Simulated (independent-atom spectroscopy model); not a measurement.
# X-ray reflectivity of Ga₂O₃ / Ag / La₂O₃ / Si

Model calculation of the specular X-ray reflectivity by Parratt recursion with Névot-Croce roughness and Henke factors; no beam divergence or background; θ is the grazing angle of incidence, not 2θ. Photon energy 17479.3 eV; layers from the top.

```tsv
layer	density (g/cm³)	thickness (nm)	roughness of its top (nm)
Ga₂O₃	5.16	54.2	0.7
Ag	9.59	5.86	0.39
La₂O₃	5.95	4.45	0.99
Si	2.33	substrate	0.62
```

(θ (°), log₁₀ R): (0.060, -0.02), (0.070, -0.02), (0.080, -0.02), (0.090, -0.03), (0.100, -0.03), (0.110, -0.04), (0.120, -0.05), (0.130, -0.07), (0.140, -0.11), (0.150, -0.53), (0.160, -1.51), (0.170, -0.51), (0.180, -1.23), (0.190, -0.65), (0.200, -1.77), (0.210, -0.84), (0.220, -1.55), (0.230, -1.42), (0.240, -1.28), (0.250, -2.68), (0.260, -1.79), (0.270, -1.68), (0.280, -2.68), (0.290, -2.29), (0.300, -1.88), (0.310, -2.45), (0.320, -2.80), (0.330, -2.07), (0.340, -2.43), (0.350, -3.52), (0.360, -2.36), (0.370, -2.58), (0.380, -4.68), (0.390, -2.84), (0.400, -2.92), (0.410, -3.47), (0.420, -3.35), (0.430, -3.58), (0.440, -3.16), (0.450, -3.16), (0.460, -5.35), (0.470, -3.15), (0.480, -2.94), (0.490, -3.70), (0.500, -3.35), (0.510, -2.94), (0.520, -3.34), (0.530, -3.78), (0.540, -3.13), (0.550, -3.30)

The reflectivity stays below one half from 0.15° on. Away from its ends the grid shows 14 minima deeper than 0.02 in log₁₀ R, and log₁₀ R is -3.3 at 0.55°. Above the critical angle this step would barely resolve the fastest fringes.
